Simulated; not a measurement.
MgO in space group P6_3/mmc (No. 194; Mg on 2c, O on 2d) under volume change, plane-wave PAW PBEsol, shape and atoms relaxed at each volume.

```csv
V (Å³/atom),E − E(relaxed) (meV/atom),P (GPa),gap on the k-mesh (eV)
10.092,42.7,14.85,3.76
10.425,[?],[?],[?]
10.758,[?],[?],[?]
11.090,0.0,0.00,3.28
11.423,3.8,-3.62,3.13
11.756,14.6,-6.72,3.00
12.088,31.5,-9.39,2.87
```

Question: What belongs in the gaps?

Answer: 
- 10.425, E − E(relaxed) (meV/atom): 18.0
- 10.425, P (GPa): 9.12
- 10.425, gap on the k-mesh (eV): 3.59
- 10.758, E − E(relaxed) (meV/atom): 4.3
- 10.758, P (GPa): 4.21
- 10.758, gap on the k-mesh (eV): 3.43

Question: What does a third-order Birch–Murnaghan fit give for V₀, B₀ and B′?

Answer: V₀ = 11.09 Å³/atom, B₀ = 130 GPa, B′ = 4.1.

Question: How does the gap respond to pressure near equilibrium?

Answer: dE_g/d ln V ≈ -4.9 eV, so dE_g/dP = −(dE_g/d ln V)/B₀ ≈ 38 meV/GPa (for the gap sampled on this mesh).

The workflow started from a Materials Project entry (that database holds measured and hypothetical structures alike); the Crystallography Open Database copy checked does not list it. It is not the phase usual at ambient conditions (space group No. 225). The PBEsol relaxation kept the symmetry of its start; whether a distortion lowers the energy is not shown.

Potentials: the earlier of the program's two PAW sets. The files were generated under PBE; for other functionals the program regenerates the frozen cores, and for LDA and PBEsol the local potential too.
